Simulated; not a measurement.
Question: Each is relaxed and computed with PBE in a plane-wave PAW code. Which is the only metal?
(A) InSb, zinc blende
(B) BeS, zinc blende
(C) ZnSe, zinc blende
(D) InP, zinc blende

Answer: A, InSb, zinc blende. InSb: metal (an error of PBE, which closes the gap; real InSb is a narrow-gap semiconductor); InP: gap 0.44 eV (direct); BeS: gap 3.15 eV (indirect); ZnSe: gap 1.15 eV (direct). All cells were relaxed under the symmetry of their starts (and spin orders); stability against distortions was not tested throughout. Spin–orbit coupling is left out wherever it is not named.

Potentials: the later of the program's two PAW sets.
